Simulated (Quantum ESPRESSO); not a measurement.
# Quadrupole interaction in HfO2

```yaml
crystal:
  lattice:
    - [4.81353, 0.00000, 0.00000]
    - [0.00000, 4.81353, 0.00000]
    - [0.00000, 0.00000, 3.20542]
  atoms:
    - { symbol: Hf, position: [0.00000, 0.00000, 0.00000] }
    - { symbol: Hf, position: [0.50000, 0.50000, 0.50000] }
    - { symbol: O, position: [0.19496, 0.80504, 0.50000] }
    - { symbol: O, position: [0.80504, 0.19496, 0.50000] }
    - { symbol: O, position: [0.69496, 0.69496, 0.00000] }
    - { symbol: O, position: [0.30504, 0.30504, 0.00000] }
```
The cell comes from the Materials Project (a computed structure). It is HfO2 in P4₂/mnm; whether this form has been observed was not checked. Stability against distortions was not tested. The run has no spin polarisation.

Computed: field gradients by PBE PAW (JTH datasets; density from pw.x of a modified build of Quantum ESPRESSO, gradients reconstructed from it by a script), 22.5 Ha, k-mesh 5×5×7 through Γ.

| site | site symmetry | Vzz (a.u.) | η_Q | ∣C_Q∣ (MHz) |
|---|---|---|---|---|
| Hf (atoms 1, 2) | mmm | 1.536 | 0.75 | 1220 (¹⁷⁷Hf) |
| O (atoms 3, 4, 5, 6) | m2m | -0.156 | 0.30 | 0.94 (¹⁷O) |

Quadrupole moments taken as inputs (sizes, barn, from the tables of PySCF and pymatgen): ¹⁷⁷Hf 3.37, ¹⁷O 0.0256.

Principal values are ordered |Vxx| ≤ |Vyy| ≤ |Vzz|, η = (Vxx − Vyy)/Vzz, and C_Q = eQVzz/h is given by its size. Cores are frozen. Against all-electron runs on small test molecules, this scheme's |Vzz| missed by −2 to +6 % on O. Hf had no test against all-electron runs. Spin–orbit coupling is left out, a limit on Hf. The structure is static (0 K, no zero-point motion).
